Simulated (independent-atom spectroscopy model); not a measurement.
**BeCo: electron backscattering and penetration**

Material: BeCo, density 6.375 g/cm³ (from a cell in the Crystallography Open Database). Monte Carlo simulation with 6000 electron tracks, free-atom Dirac elastic cross sections and the Joy-Luo stopping power; no straggling, secondaries or channelling.

Beam tilt 0° from the normal.

```
beam (keV)  backscatter coefficient  mean exit energy / beam energy  depth holding 99 % of tracks (nm)  median deposition depth (nm)  radius holding 90 % of exits (nm)
         2                     0.25                            0.66                                 37                            12                                 18
         5                     0.24                            0.67                                150                            48                                 78
        30                     0.26                            0.66                               2800                           940                               1700
```

Run: 1.3 s of CPU time on 1 thread of Intel(R) Xeon(R) Processor @ 2.60GHz (shared host), peak memory 0.87 GiB.
